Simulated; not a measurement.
# Te₂O₃F₂: Field gradients at the nuclei

The cell is a Materials Project structure (computed, not necessarily an observed phase).

```
Te O F
1.0
     5.14560    0.00000    0.00000
    -0.29208    6.24382    0.00000
    -2.37970   -1.13314    6.35864
Te O F
4 6 4
Cartesian
  2.3894 5.3981 1.3491
  0.0844 -0.2874 5.0095
  2.5086 2.4126 4.8172
  -0.0348 2.6981 1.5414
  4.2077 3.9773 0.4349
  -1.7339 1.1334 5.9237
  1.5886 3.6156 1.8506
  0.8852 1.4951 4.5080
  3.0866 1.0627 0.4173
  -0.6128 4.0480 5.9413
  1.4838 5.1575 4.5022
  0.9901 -0.0468 1.8564
  -0.8026 3.8323 3.0064
  3.2764 1.2784 3.3522
```

Atoms are numbered from 1 in the order listed; like atoms form one site, named after its first atom.

The numbers come from a DFT calculation (r2SCAN, plane waves and PAW (field gradients read without the response of the frozen cores, which leaves them typically 4 to 6 % off), scalar-relativistic, 500 eV cutoff, Γ-centred 5×4×4 k-points, Fermi–Dirac smearing 0.02 eV).

C_Q = eQV_zz/h, which is 24.18 MHz for Q = 1 b and V_zz = 10²¹ V/m²; η = (V_xx − V_yy)/V_zz.

17O: I = 5/2, Q = -25.58 mb. Q values from Pyykkö, Mol. Phys. 116, 1328 (2018).

```tsv
site	atoms (order as listed)	first shell	V_xx, V_yy, V_zz (10²¹ V/m²)	η	C_Q (MHz)
Te1	1, 2	3 O at 1.89–2.16 Å, 1 F at 1.94 Å; also 1 O at 2.48 Å	20.5, 34.4, -54.9	0.25	–
Te3	3, 4	3 O at 1.89–2.13 Å, 1 F at 2.01 Å	15.08, 34.9, -50.0	0.40	–
O5	5, 6	2 Te at 1.92–2.13 Å, angle 104°; also 1 Te at 2.48 Å	0.71, 10.23, -10.94	0.87	6.77
O7	7, 8	2 Te at 1.89–2.02 Å, angle 137°	-3.68, -10.09, 13.77	0.47	-8.52
O9	9, 10	2 Te at 1.89–2.16 Å, angle 104°	-2.65, -8.84, 11.49	0.54	-7.11
F11	11, 12	1 Te at 1.94 Å	-7.36, -8.23, 15.59	0.06	–
F13	13, 14	1 Te at 2.01 Å	-5.91, -7.01, 12.92	0.09	–
```

At F11 and F13 V_zz points along its bond to Te (within 3°) in each case. At O7 V_zz runs parallel to the line that joins its two neighbours (within 4°).

Te, F have no stable isotope with a ground-state quadrupole moment in the table, so no C_Q is given.

Without spin–orbit coupling the gradients at and beside Te can be off by some per cent, at some sites by more.

Timing: the run behind this (14 atoms in its input) took 63 s of wall time on one thread of Intel Xeon Platinum 8488C (Sapphire Rapids), with a peak memory of 1.2 GiB. Launch command: `dft run input.yaml --threads 1 --pin off --max-ram 3072MiB --backend cpu --events-out ev --progress --plain --runs-dir out`. The host was shared with other jobs. The program was a development build.
